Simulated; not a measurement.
## How far is this TeO2 from the hull?

The calculation used DFT PBE, scalar-relativistic, plane waves, PAW. All cells share a 420 eV cutoff and Γ-centred k meshes spaced at most about 0.3 Å⁻¹ (about 0.25 or finer for metals, 2π included). No spin polarisation.

Formation energies are uncorrected and refer to the elements' standard structures at the same level (O₂ as a molecule).

Temperature and zero-point effects are left out. These runs have no spin–orbit coupling, which can matter for Te. The reference form of Te is held partly by dispersion forces, which this level lacks.

The competitors are the elements and 4 reference phases of this chemical system (from databases or known types: Te2O5, Te4O9, TeO2, TeO3), relaxed at the same level; other known phases may be missing.

The candidate was reached from: random cell.

```cif
data_structure
_symmetry_space_group_name_H-M 'P6/mmm'
_symmetry_Int_Tables_number 191
_cell_length_a 5.6753
_cell_length_b 5.6753
_cell_length_c 5.7643
_cell_angle_alpha 90.000
_cell_angle_beta 90.000
_cell_angle_gamma 120.000
_cell_volume 160.79
loop_
_atom_site_label
_atom_site_type_symbol
_atom_site_symmetry_multiplicity
_atom_site_Wyckoff_symbol
_atom_site_fract_x
_atom_site_fract_y
_atom_site_fract_z
_atom_site_occupancy
Te1 Te 2 d 0.33333 0.66667 0.50000 1
O1 O 4 h 0.33333 0.66667 0.16965 1
```

Question: Is it stable, and against what?

Answer: Not the lowest form: another structure of the same formula lies lower. Its formation energy is 0.437 eV/atom. The lowest competing phase at this composition is this:

| phase | space group | source | share of atoms | ΔE_f (eV/atom) |
| --- | --- | --- | --- | --- |
| TeO2 | P2_12_12_1 (No. 19) | COD | 1.0000 | -0.977 |

The candidate lies 1.41 eV/atom above this phase. The candidate matches no cell in the subsets of the Crystallography Open Database and the Materials Project at hand. A phase this far over the hull is unlikely to be made.
